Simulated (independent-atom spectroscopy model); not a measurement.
X-ray fluorescence of Sr₄As₂O

Material: Sr₄As₂O, density 4.445 g/cm³ (from a DFT-relaxed cell). Calculated with the Sherman equation for a thick sample under monochromatic light: primary fluorescence only, ideal detector. Only a fixed set of main lines is modelled (Kα, Kβ; from Sc Lℓ, Lη, Lα, Lβ1-4,6,15, Lγ1-3; from Gd Mα and Mβ, which are rough), and Siegbahn partners within 80 eV are merged at their weighted mean. Lines under 1 keV or 0.3 % are left out.

Input settings:

```yaml
task: "xrf"
elements: ["Sr", "As", "O"]
counts: [4, 2, 1]
density: 4.445   # g/cm^3
photon_energy: 30.0   # keV
incidence_angle: 45   # deg
take_off_angle: 45   # deg
```

Conditions: 30 keV photons, incidence 45°, take-off 45° from the surface.

| energy (keV) | assignment | relative intensity | depth (μm) |
| --- | --- | --- | --- |
| 10.532 | As Kα1,2 | 26.3 | 24 |
| 11.724 | As Kβ1,3 | 4.7 | 29 |
| 14.142 | Sr Kα1,2 | 100.0 | 23 |
| 15.832 | Sr Kβ1,3 | 19.4 | 28 |
| 16.085 | Sr Kβ2 | 2.6 | 29 |

The depth is the 1/e sampling depth of each line in this geometry.

No peak is listed for O: its lines are not excited, lie outside the range or fall under the cut.
